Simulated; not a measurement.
RbCrF₆:
```
RbCrF6
1.0
    3.73090     2.15404     2.48064
   -3.73090     2.15404     2.48064
    0.00000    -4.30807     2.48064
Rb Cr F
1 1 6
Direct
  0.00000   0.00000   0.00000
  0.50000   0.50000   0.50000
  0.69661   0.79388   0.42051
  0.30339   0.20612   0.57949
  0.42051   0.69661   0.79388
  0.57949   0.30339   0.20612
  0.79388   0.42051   0.69661
  0.20612   0.57949   0.30339
```
The run is spin-polarised, in the one order tried: ferromagnetic.

Relaxed with r²SCAN.

Question: Give the charges and volumes of the independent atoms from Bader basins, with the unnamed program at the r²SCAN level (PAW).

Answer: 

```
atom  Bader charge (e)  Bader volume (Å³)
----  ----------------  -----------------
Rb1              +0.95               25.0
Cr2              +2.48                5.7
F3               -0.57               14.8
```

Space group R-3. The first step of the workflow began from a Materials Project structure, measured or hypothetical; the Crystallography Open Database copy checked does not list it. Whether it is the stable phase at ambient conditions was not checked. Symmetry was held in the r²SCAN relaxation; its stability against distortions is not shown here. Magnetic state: ferromagnetic, the only order run, not a proven ground state. The cell computed holds one magnetic atom, so no antiferromagnetic order was within reach. Other orbital occupations within this spin state were not tried. No Hubbard U is applied.

Potentials: the later of the program's two PAW sets.
